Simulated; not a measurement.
A starting guess for MoN:

```yaml
crystal:
  lattice:
    - [-1.48917, 1.48917, 2.19500]
    - [1.48917, -1.48917, 2.19500]
    - [1.48917, 1.48917, -2.19500]
  atoms:
    - { symbol: Mo, position: [0.50000, 0.50000, 0.00000], spin: 2.0 }
    - { symbol: N, position: [0.00000, 0.00000, 0.00000] }
```

### Question
What pressure does PBEsol (plane waves, PAW) find here?

### Answer
7.1 GPa.

### Question
Cell and atoms are relaxed under the start's symmetry. What changes?

### Answer
The volume grows by 1.5 % and the energy changes by -23 meV/atom; space group Fm-3m (from I4/mmm). Structure at the end of this first relaxation, on a coarse k-mesh:
```yaml
crystal:
  lattice:
    - [-1.51731, 1.51731, 2.14580]
    - [1.51731, -1.51731, 2.14580]
    - [1.51731, 1.51731, -2.14580]
  atoms:
    - { symbol: Mo, position: [0.50000, 0.50000, 0.00000] }
    - { symbol: N, position: [0.00000, 0.00000, 0.00000] }
```

The start of the workflow was typed in or built on a structure type; the Crystallography Open Database copy checked does not list it. COD files the formula under space group No. 186, so this cell is another polymorph or a model. Its standing as an ambient phase is unchecked. Symmetry was held in the PBEsol relaxation. At this level the phase is mechanically unstable. The workflow began spin-polarised and lost its moments.

Potentials: the later of the program's two PAW sets.
